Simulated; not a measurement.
# TaSnO3: strain energy, fitted

TaSnO3, Pm-3m, a = 4.025 Å. The structure is a COD entry; whether it is the stable form wasn't checked. The program: PBEsol, PAW, 420 eV, Γ-centred 10×10×10 mesh on 5 atoms, Gaussian smearing 0.10 eV; no spin polarisation. Series: uniaxial strain along c, with a, b and atoms relaxed; x is the strain in per cent. y is the free energy over the unstrained cell, V0 = 13.040 Å³/atom.

| x (%) | y (meV/atom) |
| --- | --- |
| -3.0 | ? |
| -2.0 | 5.91 |
| -1.0 | 1.44 |
| 0.0 | 0.00 |
| 1.0 | 1.29 |
| 2.0 | 4.95 |
| 3.0 | 10.70 |

Question: Fit y = c2 x² + c3 x³ to the other rows, turn c2 into a modulus, and predict the missing energy.

Answer: Least squares on the rows shown. y = 1.361 x² − 0.05781 x³. In eV per unit strain² c2 is 13.61; this is Young's modulus along the axis (E = ½ Y V0 ε²): 2 × 13.61 × 160.2 / (13.040) = 334 GPa. At x = -3.0 the fit asked for gives 13.81 meV/atom. The run gave 13.81 meV/atom, the same to the digits shown.

Spin polarisation was left out, and a magnetic state may lie lower. Spin–orbit coupling is left out, which can shift energies with elements as heavy as these.

Symmetry holds off the tilts and polar distortions that many cubic perovskites undergo.

Wall-clock times with 5 atoms in the input, where recorded: PBEsol single point, 10 s on one thread of Arm Neoverse N1; PBEsol cell relaxation (6 runs), 44 to 57 s each on one thread of Arm Neoverse V2. This isn't a like-for-like benchmark. The hosts were shared with other jobs. The program was a development build.
